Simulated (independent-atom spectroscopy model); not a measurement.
Simulated ion backscattering from a thin film (Rutherford cross sections with L'Ecuyer screening, mean atomic weights, no energy loss or resonances); ideal resolution, and atoms about as light as the ion give no peak. Conditions: 0.2 MeV ¹H ions, scattering angle 150°.

**Question.** Which composition gives this spectrum?

| energy (keV) | relative intensity |
| --- | --- |
| 189.9 | 40.2 |
| 195.1 | 100.0 |
| 196.2 | 76.8 |

In this model the signal per atom, relative to the largest, is 0.174 for the peak at 189.9, 0.651 for the peak at 195.1, 1.00 for the peak at 196.2.

A. Eu₂Ge₃Au
B. Eu₂Ge₂Au
C. EuGeAu
D. EuGe₂Au₂

**Answer.** A. Assignments: 189.9 Ge, 195.1 Eu, 196.2 Au. Intensity over signal per atom gives Ge 40.2/0.174 ≈ 230, Eu 100.0/0.651 ≈ 150, Au 76.8/1.00 ≈ 77, in the ratio 3 : 2 : 1.
